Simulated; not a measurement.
Level of theory: DFT, PBEsol, scalar-relativistic, no spin polarisation; plane waves to 600 eV with PAW datasets, Γ-centred 10×10×10 mesh, 0.05 eV Gaussian smearing. The datasets are the program's generated set soft_2.

A crystal of composition XMg2, relaxed at this level of theory, gives this pattern between 10° and 80°.

Cu Kα1 powder pattern (kinematic, no thermal factors).
2θ (°) (relative intensity): 13.77 (59), 22.90 (100), 27.74 (21), 30.26 (86), 31.05 (43), 34.10 (29), 41.51 (15), 42.11 (28), 42.14 (7), 44.48 (16), 46.78 (12), 50.60 (26), 53.23 (15), 53.26 (15), 54.74 (34), 54.80 (16), 57.29 (2), 62.46 (10), 62.94 (9), 64.72 (5), 66.53 (5), 66.60 (4), 69.62 (5), 69.72 (5), 71.81 (6), 73.10 (7), 73.14 (14), 73.51 (8), 73.63 (2), 75.22 (7), 75.29 (3), 79.87 (3)

Q: Which lattice and cell does the pattern come from?

A: Tetragonal, space group I4/mmm (No. 139), a = 4.071 Å, b = 4.071 Å, c = 12.855 Å, α = 90.00°, β = 90.00°, γ = 90.00°. The line positions fix the lattice at most, not the space group, and lines under 1 % of the strongest aren't listed; this is the group of the computed cell.

A compound XMg2 has these computed properties.

| Quantity | Value |
| --- | --- |
| Band gap | zero (metallic) |
| Density of states at the Fermi level | 0.85 states/(eV·atom) |
| Formation energy from the elements (0 K, uncorrected) | 0.06 eV/atom (unstable against the elements) |
| Bulk modulus (Birch–Murnaghan) | 18.9 GPa |
| Pressure derivative B0′ | 3.9 |

Sites: X on 2a, Mg on 4e.

Q: Which element is X?
A. Fr
B. Ac
C. Th
D. Ra

A: D. X is Ra, so the compound is RaMg2.

The structure was built from a prototype; whether the compound forms in it isn't claimed.

Scalar-relativistic only: spin–orbit splittings of the heavy atoms' levels are missing.

Wall-clock times with 3 atoms in the input, where recorded: PBEsol fixed-volume relaxation (4 runs), 15 to 20 s each; PBEsol single point, 22 s. They ran on 4 threads (processor not recorded). This isn't a like-for-like benchmark. The program was a development build.
